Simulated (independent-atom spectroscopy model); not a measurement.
## Bi₂MoO₆: X-ray fluorescence

Material: Bi₂MoO₆, density 8.056 g/cm³ (from a DFT-relaxed cell). Simulated primary fluorescence of a thick homogeneous sample (Sherman equation, xraylib cascade cross sections); no secondary enhancement or detector response. Only a fixed set of main lines is modelled (Kα, Kβ; from Sc Lℓ, Lη, Lα, Lβ1-4,6,15, Lγ1-3; from Gd Mα and Mβ, which are rough), and Siegbahn partners within 80 eV are merged at their weighted mean. Lines under 1 keV or 0.3 % are left out.

Conditions: 8.048 keV photons, incidence 45°, take-off 45° from the surface.

| energy (keV) | assignment | relative intensity | depth (μm) |
| --- | --- | --- | --- |
| 2.016 | Mo Lℓ | 0.57 | 0.65 |
| 2.293 | Mo Lα1,2 | 19.2 | 0.83 |
| 2.395 | Mo Lβ1 | 7.9 | 0.90 |
| 2.422 | Bi Mα1,2 | 100.0 | 0.92 |
| 2.467 | Mo Lβ3,4 | 2.8 | 0.95 |
| 2.518 | Mo Lβ2,15 | 0.77 | 0.99 |
| 2.525 | Bi Mβ | 48.6 | 0.79 |

The depth is the 1/e sampling depth of each line in this geometry.

Task: How do the shares of the listed intensity compare with the atomic fractions?

Result: Bi: 82.6 % of the intensity, 22.2 % of the atoms; Mo: 17.4 % of the intensity, 11.1 % of the atoms. Excitation, fluorescence yield and absorption in the matrix differ from line to line. No peak is listed for O (not excited, outside the range or under the cut).
